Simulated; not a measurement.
# SiRu: computed property card

SiRu:
```cif
data_RuSi
_chemical_formula_sum 'Si1 Ru1'
_space_group_name_H-M_alt 'P 1'
_space_group_IT_number 1
_cell_length_a 2.91296
_cell_length_b 2.91296
_cell_length_c 2.91296
_cell_angle_alpha 90.000
_cell_angle_beta 90.000
_cell_angle_gamma 90.000
loop_
_space_group_symop_operation_xyz
  'x, y, z'
loop_
_atom_site_label
_atom_site_type_symbol
_atom_site_fract_x
_atom_site_fract_y
_atom_site_fract_z
_atom_site_occupancy
Si1 Si 0.50000 0.50000 0.50000 1
Ru1 Ru 0.00000 0.00000 0.00000 1
```

Space group Pm-3m (No. 221), CsCl type; conventional cell a = b = c = 2.9130 Å, α = β = γ = 90.00°.

Method: plane-wave PAW r²SCAN. Geometry: relaxed at this level of theory. Other levels are named where they apply.

Cell and energy:

```yaml
volume_per_atom: 12.36 Å³
density: 8.68 g/cm³
Formation energy from the elements (no fitted shifts): -0.65 eV/atom
```

Electronic structure:

```yaml
electronic_character: metallic (no gap)
Density of states at the Fermi level: 0.10 states/eV per atom (mean over ±0.08 eV)
Gap with spin–orbit coupling: none (metallic)
```

Mechanics:

```yaml
Bulk modulus (Birch–Murnaghan fit): 280 GPa
Pressure derivative B′: 4.7
```

Charges:

```yaml
bader_charges: Si +0.78, Ru -0.78 e
```

The workflow started from a Materials Project entry (that database holds measured and hypothetical structures alike); the Crystallography Open Database copy checked does not list it. Its standing as an ambient phase is unchecked. The cell was relaxed with r²SCAN under the symmetry of its start; whether a distortion lowers the energy is not shown. The run is not spin-polarised. The references are the lowest solids computed at this level, not always the standard phases. Scalar-relativistic: spin–orbit coupling is off unless named, which matters more the heavier the elements.

Potentials: the later of the program's two PAW sets.
